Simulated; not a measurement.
A starting guess for InAg₂:

```yaml
crystal:
  lattice:
    - [0.00000, 3.98475, 3.98475]
    - [3.98475, 0.00000, 3.98475]
    - [3.98475, 3.98475, 0.00000]
  atoms:
    - { symbol: Ag, position: [0.62500, 0.62500, 0.62500] }
    - { symbol: Ag, position: [0.12500, 0.62500, 0.62500] }
    - { symbol: Ag, position: [0.62500, 0.12500, 0.62500] }
    - { symbol: Ag, position: [0.62500, 0.62500, 0.12500] }
    - { symbol: In, position: [0.25000, 0.25000, 0.25000] }
    - { symbol: In, position: [0.00000, 0.00000, 0.00000] }
```

Task: What pressure does plane-wave PAW r²SCAN find here?

Result: -3.2 GPa.

Task: Cell and atoms are relaxed under the start's symmetry. What changes?

Result: The volume shrinks by 4.9 % and the energy changes by -11 meV/atom; space group Fd-3m. Structure at the end of this first relaxation, on a coarse k-mesh:
```yaml
crystal:
  lattice:
    - [0.00000, 3.91888, 3.91888]
    - [3.91888, 0.00000, 3.91888]
    - [3.91888, 3.91888, 0.00000]
  atoms:
    - { symbol: Ag, position: [0.62500, 0.62500, 0.62500] }
    - { symbol: Ag, position: [0.12500, 0.62500, 0.62500] }
    - { symbol: Ag, position: [0.62500, 0.12500, 0.62500] }
    - { symbol: Ag, position: [0.62500, 0.62500, 0.12500] }
    - { symbol: In, position: [0.25000, 0.25000, 0.25000] }
    - { symbol: In, position: [0.00000, 0.00000, 0.00000] }
```

A made-up cell: these elements were put on the sites of a structure type; neither database checked (COD, Materials Project) lists it. Whether it is the stable phase at ambient conditions was not checked. The r²SCAN relaxation kept the symmetry of its start; its stability against distortions is not shown here. No spin polarisation was allowed.

Potentials: the earlier of the program's two PAW sets. The files were generated under PBE; for other functionals the program regenerates the frozen cores, and for LDA and PBEsol the local potential too.
